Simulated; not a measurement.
Relaxed hypothetical Ag2S (anti-fluorite):

```
Ag2S
1.0
    0.00000     3.09564     3.09564
    3.09564     0.00000     3.09564
    3.09564     3.09564     0.00000
S Ag
1 2
Direct
  0.00000   0.00000   0.00000
  0.25000   0.25000   0.25000
  0.75000   0.75000   0.75000
```

The atoms are displaced by Q × the pattern below (from a DFPT mode at Γ, largest move 1; Q in Å), at fixed cell. It is one choice among 3 degenerate patterns.

```csv
atom,x,y,z
Ag2,0.000,0.000,1.000
Ag3,0.000,0.000,-1.000
```

Atoms not listed stay in place.

Calculation: r2SCAN (plane waves to 500 eV, PAW, scalar-relativistic). k mesh 9×9×9 (Γ-centred), Fermi-Dirac smearing 0.05 eV. The energy includes the smearing's −TS. With partly filled bands, energies and forces of such displacements shift with the k mesh and the smearing. Ag2S was placed on the fluorite prototype; in this space group it isn't among the measured cells at hand, so it is a hypothetical phase, unless it forms under other conditions; the measured ambient cells at hand have space group No. 14. Ag2S was relaxed with its symmetry unable to fall. At this level the bands of Ag2S touch or barely overlap. ΔE is measured from the undisplaced structure. The last digit holds for this mesh only.

| Q (Å) | ΔE (meV/cell) |
|---|---|
| -0.2800 | withheld |
| -0.2333 | 190.8 |
| -0.1867 | 106.9 |
| -0.1400 | 53.9 |
| -0.0933 | 22.1 |
| -0.0467 | 5.3 |
| 0.0000 | 0.0 |
| 0.0467 | 5.3 |
| 0.0933 | 22.1 |
| 0.1400 | 53.9 |
| 0.1867 | 106.9 |
| 0.2333 | 190.8 |
| 0.2800 | withheld |

**Question.** Fit an even polynomial form (powers 2, 4, 6) to the given rows and predict ΔE at Q = -0.2800.

**Answer.** Least squares on the 11 given rows: ΔE = (2378)·Q² + (18060)·Q⁴ + (48870)·Q⁶, in meV/cell with Q in Å; root-mean-square residual 0.01 meV/cell. At -0.2800 the fit gives 321.0 meV/cell; the calculation gives 320.8 meV/cell, so the extrapolation is off by 0.2 (+0.1 %). The quadratic term alone would give 186.4 meV/cell.

(For displaced atoms, the force is minus the slope of the energy, and its curvature is a force constant, which sets phonon frequencies.)
